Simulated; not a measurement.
As, P-4m2 layer, relaxed and computed with two functionals (plane waves, PAW).

```csv
functional,a (Å),thickness (Å),gap (eV),IP (eV)
PBE,6.310,1.73,3.07,5.73
r²SCAN+D4,[?],[?],[?],[?]
```

Task: Fill in the missing entries.

Result: 
- r²SCAN+D4, a (Å): 5.332
- r²SCAN+D4, thickness (Å): 1.52
- r²SCAN+D4, gap (eV): 0.22
- r²SCAN+D4, IP (eV): 5.18

All cells were relaxed under the symmetry of their starts (and spin orders); stability against distortions was not tested throughout. Scalar-relativistic: spin–orbit coupling is off unless named, which matters more the heavier the elements. Constructed layers (a layer type filled with these elements): As, P-4m2 layer; As, P-4m2 layer.

Potentials: the later of the program's two PAW sets.

The program is a plane-wave DFT code.
